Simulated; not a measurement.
Al₂ZnO₄ (spinel, space group No. 227), DFT-LDA with PAW potentials. The conduction-band minimum lies at Γ, with 1 equivalent valley. Second derivatives d²E/dk² of the lowest band at one valley (eV·Å²), along Cartesian directions:

```
direction  d²E/dk²
---------  -------
[100]        20.67
[010]        20.67
[001]        20.67
[110]        20.66
[101]        20.66
[011]        20.66
```

Q: Find the principal effective masses, the density-of-states mass and the conductivity mass.

A: Off-diagonal terms follow from H_xy = H[110] − (H_xx + H_yy)/2, and m*/mₑ = 7.620 eV·Å² over each eigenvalue: 0.37, 0.37, 0.37. One valley's DOS mass (m₁m₂m₃)^(1/3) = 0.37, conductivity mass 3/(Σ 1/mᵢ) = 0.37 mₑ.

Q: What effective density of states Nc follows at 300 K for parabolic valleys?

A: Nc = 2.509e19 × 1 × (0.37)^(3/2) ≈ 5.6e18 cm⁻³.

Q: With the computed static dielectric constant 8.63 (mean of the diagonal), estimate a hydrogenic donor's binding energy and radius.

A: E = 13.606 eV × 0.37/8.63² ≈ 68 meV; a = 0.529 Å × ε/m* ≈ 12 Å. Semilocal masses tend to be too small where the gap is.

Space group Fd-3m (spinel). The LDA relaxation kept the symmetry of its start; phonons on a q-mesh show no instability.

Potentials: the later of the program's two PAW sets.
